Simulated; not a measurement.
Input:

Input:
```yaml
crystal:
  lattice:
    - [4.1304280342, 0.0, 0.0]
    - [-2.0652140171, 3.5770556062, 0.0]
    - [0.0, 0.0, 5.6901745993]
  atoms:
    - { symbol: Bi, position: [0.3333333333, 0.6666666667, 0.25] }
    - { symbol: Bi, position: [0.6666666667, 0.3333333333, 0.75] }
    - { symbol: Rh, position: [0.0, 0.0, 0.5] }
    - { symbol: Rh, position: [0.0, 0.0, 0.0] }
kpoints:
  mp_grid: { grid: [11, 11, 7] }
  band_path:
    path:
      - [[0.0, 0.0, 0.0], [0.5, 0.0, 0.0], [0.3333333333, 0.3333333333, 0.0], [0.0, 0.0, 0.0], [0.0, 0.0, 0.5], [0.5, 0.0, 0.5], [0.3333333333, 0.3333333333, 0.5], [0.0, 0.0, 0.5]]  # Γ-M-K-Γ-A-L-H-A
      - [[0.5, 0.0, 0.5], [0.5, 0.0, 0.0]]  # L-M
      - [[0.3333333333, 0.3333333333, 0.5], [0.3333333333, 0.3333333333, 0.0]]  # H-K
    npoints: 12
hamiltonian:
  xc: r2scan
  pseudopotentials: { kind: paw }
scf:
  n_extra_bands: 8
  convergence: { dr2_threshold: 0.0000000001 }
  occupations: { method: gaussian, width: 0.1 }
checkpoint: { write: metal.run }
output:
  forces: true
  stress: true
  eigenvalues: true
  cutoff_correction: 700 eV
  dos:
    e_range: [-15.0, 12.0]
    de: 0.05
    nscf_kmesh: { grid: [17, 17, 11] }
    projected: { site_lists: { cell: [Bi, Rh] } }
```

Output (shortened):

```
Pseudopotential: Bi, paw, valence charge 15
Pseudopotential: Rh, paw, valence charge 17
Functional definition: r2SCAN
Crystal: 4 atoms, lattice volume = 84.071 Å³
Basis set: ecut = 500 eV, 2139 PW (Γ), exchange–correlation on 128×128×180 points (64 copies of the dense FFT grid, shifted against one another)
Bands: 40, of which v1, the nominal top of the filled ones, is band 32 counted from 1 (31 counted from 0)
Symmetry: 24 space group operations
Space group: P63/mmc (ITA 194), of the structure as read, at distance tolerance 4.4e-5 Å
k-points: 64 of 847
SCF iter   1: F=—  HF=-37653.394579 eV  |F-HF|=—  |Δ(HF+E_count)|=         —  Δρ=8.04e-3  dr2=4.85e-2  dr2_τ=3.10e-2  ethr=1.77e-3  ⟨swp⟩=6.4  Hψ=10320  notcnv=0  defer=21
preconditioner: auto → Kerker (q_TF=auto, 2.607 Å⁻¹)
SCF iter   2: F=—  HF=-37653.429650 eV  |F-HF|=—  |Δ(HF+E_count)|=   3.51e-2  Δρ=4.62e-3  dr2=7.76e-3  dr2_τ=1.57e-3  ethr=7.58e-5  ⟨swp⟩=2.1  Hψ=4167  notcnv=0  defer=145
SCF iter   3: F=—  HF=-37653.430170 eV  |F-HF|=—  |Δ(HF+E_count)|=   5.20e-4  Δρ=1.39e-3  dr2=1.27e-3  dr2_τ=6.99e-5  ethr=1.21e-5  ⟨swp⟩=2.8  Hψ=4143  notcnv=0  defer=145
SCF iter   4: F=—  HF=-37653.430164 eV  |F-HF|=—  |Δ(HF+E_count)|=   6.64e-6  Δρ=3.87e-4  dr2=1.55e-4  dr2_τ=4.10e-6  ethr=1.99e-6  ⟨swp⟩=2.5  Hψ=4037  notcnv=0  defer=145
SCF iter   5: F=—  HF=-37653.430193 eV  |F-HF|=—  |Δ(HF+E_count)|=   2.91e-5  Δρ=1.44e-4  dr2=2.84e-5  dr2_τ=7.97e-7  ethr=2.42e-7  ⟨swp⟩=2.5  Hψ=4210  notcnv=0  defer=145
SCF iter   6: F=—  HF=-37653.430177 eV  |F-HF|=—  |Δ(HF+E_count)|=   1.56e-5  Δρ=6.31e-5  dr2=4.39e-6  dr2_τ=2.93e-7  ethr=4.44e-8  ⟨swp⟩=2.0  Hψ=3188  notcnv=0  defer=145
SCF iter   7: F=—  HF=-37653.430197 eV  |F-HF|=—  |Δ(HF+E_count)|=   2.04e-5  Δρ=1.31e-5  dr2=1.72e-7  dr2_τ=2.34e-9  ethr=6.86e-9  ⟨swp⟩=2.2  Hψ=3069  notcnv=0  defer=145
SCF iter   8: F=—  HF=-37653.430197 eV  |F-HF|=—  |Δ(HF+E_count)|=   3.62e-8  Δρ=3.14e-6  dr2=6.60e-9  dr2_τ=5.59e-10  ethr=2.69e-10  ⟨swp⟩=2.2  Hψ=3552  notcnv=0  defer=145
SCF iter  10: F=-37653.430197 eV  HF=-37653.430197 eV  |F-HF|=1.46e-11  |Δ(HF+E_count)|=  6.55e-11  Δρ=2.54e-7  dr2=4.23e-11  dr2_τ=4.30e-12  ethr=1.00e-12  ⟨swp⟩=8.6  Hψ=12959  notcnv=0
SCF 1 converged in 10 iterations: F = -37653.430197 eV  dr2 = 4.23e-11
NSCF: frozen V_eff on 111 k-points
NSCF: frozen V_eff on 198 k-points
SCF converged after 10 iterations
Free energy (F): -37653.430197 eV
Harris-Foulkes:  -37653.430197 eV  (|F-HF|=1.46e-11)
Internal energy: -37653.418223 eV  (E = F + TS)
E sigma→0 (E₀):  -37653.424210 eV
Entropy (-TS):   -0.011974 eV (-2.994 meV/atom)
Estimated correction to a cutoff of 700 eV: -0.003838 eV
Fermi energy:    15.861211 eV
--- Per-component energies (eV) ---
  E_band       = -461.440504
  E_kinetic    = 1758.126874
  E_local      = -6845.186112  (includes V_loc(G=0)·N_el)
  E_nonlocal   = 1842.865723
  E_hartree    = 2406.258316
  E_xc         = -713.464544
  E_vxc        = -939.041004  (∫ρ·V_xc dr)
  E_paw        = -28595.272408  (= ΣΔE_a)
  E_vpaw       = -1154.792258  (= ΣTr[D̂ρ^β])
  E_aug_tail   = 0.000748  (compensation charges beyond the density's cutoff)
  E_vtau       = 64.068472  (kinetic-family band-sum trace: ∫τ·v_τ [+ j·A + Jᵃ·Aᵃ] dr)
  E_ewald      = -7507.757995
  E_core_change = 1.011176  (= ΣΔE_core)
  E_smearing   = -0.011974  (= −TS)
  E_closure    = 0.000000  (closes the sum)
  Σ components = -37653.430197   (vs F -37653.430197, Δ=0.00e0)
  [band-id]    e_kinetic+e_local+e_nonlocal+2·e_hartree+e_vxc+e_vpaw+e_augmentation_tail+e_vtau = -461.440925   (vs E_band -461.440504, Δ=-4.22e-4)
--- Forces (eV/Å), atoms counted from 1 ---
  atom   1  Bi     0.00000000     0.00000000     0.00000000
  atom   2  Bi     0.00000000     0.00000000     0.00000000
  atom   3  Rh     0.00000000     0.00000000     0.00000000
  atom   4  Rh     0.00000000     0.00000000     0.00000000
  max |Σ_I F_I| component: 9.25e-18 eV/Å
--- Stress (GPa, compression-positive) ---
        0.000722       0.000000       0.000000
        0.000000       0.000722       0.000000
        0.000000       0.000000       0.004942
  P = ⅓ Tr σ = 0.0021 GPa (0.021 kbar)
--- Band table (eV; the first three rows and the last of 64) ---
  k-point 0: bands = ["-64.4165", "-64.3959", "-31.7435", "-31.5490", "-31.5490", "-31.5238", "-31.5238", "-31.5004", "-7.8675", "-7.8675", "-7.8096", "-7.7997", "-7.7969", "-7.7969", "-7.7786", "-7.7786", "-7.7639", "-7.7639", "2.3419", "5.2919", "9.9356", …
  k-point 1: bands = ["-64.4155", "-64.3969", "-31.7317", "-31.5477", "-31.5477", "-31.5251", "-31.5251", "-31.5126", "-7.8633", "-7.8633", "-7.8089", "-7.8000", "-7.7986", "-7.7986", "-7.7786", "-7.7786", "-7.7664", "-7.7664", "2.4354", "5.0205", "10.3185", …
  k-point 2: bands = ["-64.4126", "-64.3998", "-31.6983", "-31.5467", "-31.5442", "-31.5442", "-31.5286", "-31.5286", "-7.8518", "-7.8518", "-7.8072", "-7.8051", "-7.8051", "-7.8010", "-7.7784", "-7.7784", "-7.7719", "-7.7719", "2.7118", "4.4122", "11.2202", …
  k-point 63: bands = ["-64.4083", "-64.4038", "-31.6491", "-31.5954", "-31.5427", "-31.5419", "-31.5368", "-31.5361", "-7.8434", "-7.8418", "-7.8353", "-7.8067", "-7.7792", "-7.7736", "-7.7671", "-7.7669", "-7.7593", "-7.7578", "4.4788", "4.5027", "10.7454", …
```

Cost: roughly 110 core-seconds on shared cores.

Space group P6_3/mmc (NiAs type). The workflow started from a Materials Project entry (that database holds measured and hypothetical structures alike); the Crystallography Open Database files this formula in space group No. 194, but the cells were not matched. Whether it is the stable phase at ambient conditions was not checked. The cell was relaxed with r²SCAN under the symmetry of its start; its stability against distortions is not shown here. No spin polarisation was allowed. Scalar-relativistic: spin–orbit coupling is off unless named, which matters more the heavier the elements.

Potentials: the later of the program's two PAW sets.

The program is a plane-wave DFT code.
